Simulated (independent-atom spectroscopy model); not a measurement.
MgTi₃V₅O₁₆: photoelectron survey

Material: MgTi₃V₅O₁₆, density 3.959 g/cm³ (from a DFT-relaxed cell). Simulated survey. Each area is atoms × Dirac-Hartree-Slater cross section × dipole angular factor (unpolarised light) × TPP-2M mean free path, with flat transmission and tabulated elemental binding energies, so there are no chemical shifts. The TPP-2M gap parameter is set to 0, which shortens the paths if the solid is an insulator. At this photon energy non-dipole terms are ignored and TPP-2M is extrapolated. Listed are full shells bound by more than 14 eV, with kinetic energy above 150 eV and area above 1 % of the strongest (a doublet is listed only if both partners pass the cuts on binding and kinetic energy, and then whole if its stronger partner passes 1 %); Auger lines and the 2s levels of N, O and F are left out, and shallow levels are bands in real solids.

Conditions: photon energy 9251.7 eV, 54.7° between source and analyser.

```
binding energy (eV)  assignment  relative intensity
               58.7       Ti 3s                 1.0
               66.3        V 3s                 2.1
              453.8    Ti 2p3/2                 2.0
              460.2    Ti 2p1/2                 1.1
              512.1     V 2p3/2                 4.3
              519.8     V 2p1/2                 2.3
              532.0        O 1s                10.1
              560.9       Ti 2s                 7.3
              626.7        V 2s                14.2
             1303.0       Mg 1s                 3.2
             4966.0       Ti 1s                57.0
             5465.0        V 1s               100.0
```

Question: How do the shares of the listed intensity compare with the atomic fractions?

Answer: V: 60.0 % of the intensity, 20.0 % of the atoms; Ti: 33.5 % of the intensity, 12.0 % of the atoms; O: 4.9 % of the intensity, 64.0 % of the atoms; Mg: 1.6 % of the intensity, 4.0 % of the atoms. Subshell cross sections and mean free paths differ from peak to peak.
